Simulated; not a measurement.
In the unnamed program at the r²SCAN level (PAW), ZnSnO₃ in the trigonal phase (R3c; Zn on 6a, Sn on 6a, O on 18b) relaxes to a = 5.270 Å, c = 14.021 Å. Sn has 6 nearest neighbours from 2.04 Å (octahedral). Against the elements it lies at -1.72 eV/atom, with no fitted shifts.

The Kohn–Sham gap is 2.00 eV (direct). The valence maximum lies at Γ and the conduction minimum at Γ. The screened hybrid HSE06 puts the gap at 3.14 eV. Gap from r²SCAN with spin–orbit coupling: 1.99 eV. The electron mass is 0.22 mₑ (isotropic).

The bulk modulus is 191 GPa. Bader charges are Zn +1.35, Sn +2.59, O -1.31 e.

The cell was relaxed with r²SCAN under the symmetry of its start. The references are the lowest solids computed at this level, not always the standard phases (solids in place of the gases). Scalar-relativistic: spin–orbit coupling is off unless named, which matters more the heavier the elements.

Potentials: the later of the program's two PAW sets.
